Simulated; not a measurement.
# Relaxation of LiInPt

Computed with DFT PBE, scalar-relativistic, plane waves, PAW. Run with 420 eV cutoff, 12×12×14 k-mesh, Gaussian smearing of 0.10 eV, no spin polarisation.

What was changed: biaxial strain in the a-b plane, c and atoms relaxed: -2.0 %.

Spin–orbit coupling is left out, which can shift energies with elements as heavy as these.

Input:

```yaml
crystal:
  lattice:
    - [4.3506764158, 0.0, 0.0]
    - [-2.1753382079, 3.7677962997, 0.0]
    - [0.0, 0.0, 2.9278377282]
  atoms:
    - { symbol: Li, position: [0.0, 0.0, 0.0] }
    - { symbol: In, position: [0.3333333333, 0.6666666667, 0.5] }
    - { symbol: Pt, position: [0.6666666667, 0.3333333333, 0.0] }
basis:
  ecutwfc: 420
kpoints:
  mp_grid: { grid: [12, 12, 14] }
hamiltonian:
  xc: pbe
scf:
  occupations: { method: gaussian, width: 0.1 }
output:
  forces: true
  stress: true
  eigenvalues: true
relax:
  adjacent_minimum: "off"
  f_tol: 0.008
  max_steps: 40
  cell: { stress_tol: 0.05, fix: [a, b, gamma] }
```

F is the free energy. Steps run on the plane waves of an earlier cell, but the last one, and at times one on the way, on a freshly chosen basis, so a repeated geometry can differ a little in energy. The held parts of the cell keep their stress, so P needn't end at zero.

Steps:

| step | F − F(1) (eV) | largest force component (eV/Å) | V (Å³/atom) | P (GPa) |
| --- | --- | --- | --- | --- |
| 1 | 0.0000 | 0.000 | 15.998 | 2.71 |
| 2 | 0.0001 | 0.000 | 15.883 | 3.55 |
| 3 | -0.0004 | 0.000 | 15.950 | 3.06 |
| 4 | -0.0003 | 0.000 | 15.950 | 3.06 |

Relaxed structure:

```yaml
crystal:
  lattice:
    - [4.35068, 0.00000, 0.00000]
    - [-2.17534, 3.76780, 0.00000]
    - [0.00000, 0.00000, 2.91902]
  atoms:
    - { symbol: Li, position: [0.00000, 0.00000, 0.00000] }
    - { symbol: In, position: [0.33333, 0.66667, 0.50000] }
    - { symbol: Pt, position: [0.66667, 0.33333, 0.00000] }
```

Symmetry: P-6m2, No. 187, hexagonal system. Conventional cell: a = 4.351 Å, b = 4.351 Å, c = 2.919 Å, α = 90.00°, β = 90.00°, γ = 120.00°. Li (site symmetry -6m2) is surrounded by 3 Pt at 2.51 Å. In (site symmetry -6m2) is surrounded by 6 Li at 2.91 Å and 6 Pt at 2.91 Å and 2 In at 2.92 Å. Pt (site symmetry -6m2) is surrounded by 3 Li at 2.51 Å.

The run converged. The run took about 70 core-seconds.